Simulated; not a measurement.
BaGaSiH:
Space group P3m1 (No. 156); a = 4.2987 Å, b = 4.2987 Å, c = 5.2380 Å, α = 90.00°, β = 90.00°, γ = 120.00°

| atom | site | symmetry | x | y | z |
|---|---|---|---|---|---|
| Ba | 1a | 3m. | 0.0000 | 0.0000 | 0.0001 |
| Ga | 1c | 3m. | 0.6667 | 0.3333 | 0.5416 |
| Si | 1b | 3m. | 0.3333 | 0.6667 | 0.4548 |
| H | 1c | 3m. | 0.6667 | 0.3333 | 0.8772 |

Relaxed at zero pressure with plane-wave PAW PBE.

Question: The volume is lowered by 6 % and shape and atoms relax at that volume. What pressure results, and how do the axes share the change?

Answer: 3.2 GPa; a -1.3 %, b -1.3 %, c -3.4 %; the energy rises by 12 meV/atom.

Question: Give the new structure.

Answer: 
Space group P3m1 (No. 156); a = 4.2411 Å, b = 4.2411 Å, c = 5.0583 Å, α = 90.00°, β = 90.00°, γ = 120.00°

```tsv
atom	site	symmetry	x	y	z
Ba	1a	3m.	0.0000	0.0000	0.9989
Ga	1c	3m.	0.6667	0.3333	0.5376
Si	1b	3m.	0.3333	0.6667	0.4551
H	1c	3m.	0.6667	0.3333	0.8820
```

The phase is kept; no other phase was compared at this pressure.

The workflow started from a Materials Project entry (that database holds measured and hypothetical structures alike); the Crystallography Open Database files this formula in space group No. 156, but the cells were not matched. Whether it is the stable phase at ambient conditions was not checked. Symmetry was held in the PBE relaxation; whether a distortion lowers the energy is not shown. Spin–orbit coupling is left out wherever it is not named.

Potentials: the later of the program's two PAW sets.
